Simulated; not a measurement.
The relaxed structure here is a generated cell of Li: the first start was made by placing the elements on the sites of a structure type, and the end was not matched to a known phase here, so it may be hypothetical. Known forms of Li include space group No. 229.

The end point of a relaxation of Li. Computed with PBE (plane waves to 420 eV, PAW, scalar-relativistic).

```cif
data_Li8
_chemical_formula_sum 'Li8'
_space_group_name_H-M_alt 'P 1'
_space_group_IT_number 1
_cell_length_a 5.46684
_cell_length_b 5.46684
_cell_length_c 5.46684
_cell_angle_alpha 90.000
_cell_angle_beta 90.000
_cell_angle_gamma 90.000
loop_
_space_group_symop_operation_xyz
  'x, y, z'
loop_
_atom_site_label
_atom_site_type_symbol
_atom_site_fract_x
_atom_site_fract_y
_atom_site_fract_z
_atom_site_occupancy
Li1 Li 0.15701 0.15701 0.15701 1
Li2 Li 0.65701 0.34299 0.84299 1
Li3 Li 0.84299 0.65701 0.34299 1
Li4 Li 0.34299 0.84299 0.65701 1
Li5 Li 0.84299 0.84299 0.84299 1
Li6 Li 0.34299 0.65701 0.15701 1
Li7 Li 0.15701 0.34299 0.65701 1
Li8 Li 0.65701 0.15701 0.34299 1
```

**Question.** Find the space group and the Wyckoff positions (tolerance 0.01 Å).

**Answer.** Space group Pa-3 (No. 205); a = 5.467 Å, b = 5.467 Å, c = 5.467 Å, α = 90.00°, β = 90.00°, γ = 90.00°

```
atom  site  symmetry       x       y       z
----  ----  --------  ------  ------  ------
Li      8c       .3.  0.1570  0.1570  0.1570
```

**Question.** Give the shortest distances between elements (the closest pairs, up to four, under 3.6 Å).

**Answer.** Li–Li 2.92 Å.

- Volume per atom = 20.42 Å³
- Band gap = no gap (metallic)
- Density of states at the Fermi level = about 0.47 states/eV/atom (0.05 eV Fermi–Dirac broadening, 9×9×9 k-mesh)

No spin polarisation in the result.

The run could not lose the symmetry of its start: the end is stationary, and may be a saddle point rather than a minimum.
